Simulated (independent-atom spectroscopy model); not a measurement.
Simulated ion backscattering from a thin film (Rutherford cross sections with L'Ecuyer screening, mean atomic weights, no energy loss or resonances); ideal resolution, and atoms about as light as the ion give no peak. Conditions: 1.5 MeV ⁴He ions, scattering angle 150°.

Q: Which composition gives this spectrum?

| energy (keV) | relative intensity |
| --- | --- |
| 806 | 15.7 |
| 859 | 0.85 |
| 1347 | 100.0 |

In this model the signal per atom, relative to the largest, is 0.0429 for the peak at 806, 0.0507 for the peak at 859, 1.00 for the peak at 1347.

A. La₆Mg₂₂Al
B. LaMg₁₁Al
C. LaMg₈Al₄
D. LaMg₁₆Al₁₂

A: A. Assignments: 806 Mg, 859 Al, 1347 La. Intensity over signal per atom gives Mg 15.7/0.0429 ≈ 370, Al 0.85/0.0507 ≈ 17, La 100.0/1.00 ≈ 100, in the ratio 22 : 1 : 6.
